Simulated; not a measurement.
Input and command of a plane-wave DFT calculation:

```yaml
crystal:
  lattice:
    - [3.9693974522, 0.0, 0.0]
    - [-1.9846987261, 3.4375990313, 0.0]
    - [0.0, 0.0, 5.6705682645]
  atoms:
    - { symbol: In, position: [0.0, 0.0, 0.0] }
    - { symbol: In, position: [0.0, 0.0, 0.5] }
    - { symbol: Ge, position: [0.3333333333, 0.6666666667, 0.25] }
    - { symbol: Ge, position: [0.6666666667, 0.3333333333, 0.75] }
basis:
  ecutwfc: 420
kpoints:
  mp_grid: { grid: [6, 6, 4] }
hamiltonian:
  xc: pbe
scf:
  occupations: { method: gaussian, width: 0.1 }
  lower_state_search: "off"
output:
  forces: true
  stress: true
  eigenvalues: true
```

```bash
dft run input.yaml --threads 1 --pin off --max-ram 2560MiB --backend cpu --events-out ev --progress --plain --runs-dir out
```

Processor: Arm Neoverse V2, 1 thread, on a host shared with other jobs.

Problem. Estimate time, memory and problem size.

Solution. About 3.3 s on 1 thread of Arm Neoverse V2, on a shared host, peak memory 0.35 GiB. It solves 33 bands at 21 k points (the mesh reduced by the symmetry that the task leaves, which can be less than the crystal's) with about 1543 plane waves, in 9 SCF iterations.
